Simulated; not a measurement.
**Data sheet: BaNbHO₂ (DFT)**

BaNbHO₂:
```
CELL_PARAMETERS angstrom
      4.13808     0.00000     0.00000
      0.00000     4.13808     0.00000
      0.00000     0.00000     3.95930
ATOMIC_POSITIONS crystal
  Ba 0.50000 0.50000 0.50000
  Nb 0.00000 0.00000 0.00000
  O  0.50000 0.00000 0.00000
  O  0.00000 0.50000 0.00000
  H  0.00000 0.00000 0.50000
```

Space group P4/mmm (No. 123); conventional cell a = b = 4.138 Å, c = 3.959 Å, α = β = γ = 90.00°.

Method: the unnamed program at the r²SCAN level (PAW). Structure relaxed to zero pressure with the same functional. Other levels are named where they apply.

### Cell and energy

```json
{
 "volume_per_atom": "13.56 Å³",
 "density": "6.45 g/cm³",
 "Formation energy from the elements (no fitted shifts)": "-2.07 eV/atom"
}
```

### Electronic structure

```json
{
  "electronic_character": "metallic (no gap)",
  "Density of states at the Fermi level": "0.31 states/eV per atom (mean over ±0.08 eV)",
  "Gap with spin–orbit coupling": "none (metallic)"
}
```

### Magnetism

```json
{
  "magnetic_order": "non-magnetic (starting moments vanished)"
}
```

### Mechanics

```json
{
 "Bulk modulus (Birch–Murnaghan fit)": "131 GPa",
 "Pressure derivative B′": "4.5"
}
```

### Charges

```json
{
 "bader_charges": "Ba +1.45, Nb +1.91, O -1.36, H -0.64 e"
}
```

The start of the workflow was typed in or built on a structure type; neither database checked (COD, Materials Project) lists it. Whether it is the stable phase at ambient conditions was not checked. Symmetry was held in the r²SCAN relaxation; its stability against distortions is not shown here. The workflow began spin-polarised and lost its moments. The cell computed holds one magnetic atom, so no antiferromagnetic order was within reach. The references are the lowest solids computed at this level, not always the standard phases (solids in place of the gases). Scalar-relativistic: spin–orbit coupling is off unless named, which matters more the heavier the elements.

Potentials: the earlier of the program's two PAW sets. The files were generated under PBE; for other functionals the program regenerates the frozen cores, and for LDA and PBEsol the local potential too.
